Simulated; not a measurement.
Au:
```
CELL_PARAMETERS angstrom
      4.41388     0.00000     0.00000
     -2.20694     3.82253     0.00000
      0.00000     0.00000    26.00000
ATOMIC_POSITIONS crystal
  Au 0.33333 0.66667 0.50000
  Au 0.66667 0.33333 0.50000
```
The layer is periodic in x and y and isolated along z.

In-plane strain on the r²SCAN+D4-relaxed layer, atoms relaxed; plane-wave PAW r²SCAN+D4. Equal strain along x and y keeps P6/mmm, and strain along x alone lowers it to Cmmm. All cells hold two atoms and stay flat by symmetry, so buckling under compression is not allowed; words on stability below refer to the unstrained layer.

```tsv
strain x / y (%)	ΔE (meV/atom)	tension xx (N/m)	tension yy (N/m)	work function (eV)
-4 / -4	83.9	-4.54	-4.54	5.80
-2 / -2	19.1	-1.94	-1.94	5.86
-1 / 0	1.2	-0.46	-0.40	5.87
0 / 0	0.0	0.00	0.00	5.87
1 / 0	1.1	0.42	0.35	5.88
2 / 2	15.5	1.38	1.38	5.90
4 / 4	56.7	2.36	2.36	5.93
```

Space group P6/mmm (flat honeycomb-type). The layer was typed in or built on a layer type; whether it exists free-standing was not checked. It is flat by the symmetry kept. The cell was relaxed with r²SCAN+D4 under the symmetry of its start; whether a distortion lowers the energy is not shown. The pairwise dispersion correction was not fitted to metals. Scalar-relativistic: spin–orbit coupling is off unless named, which matters more the heavier the elements.

Potentials: the later of the program's two PAW sets.
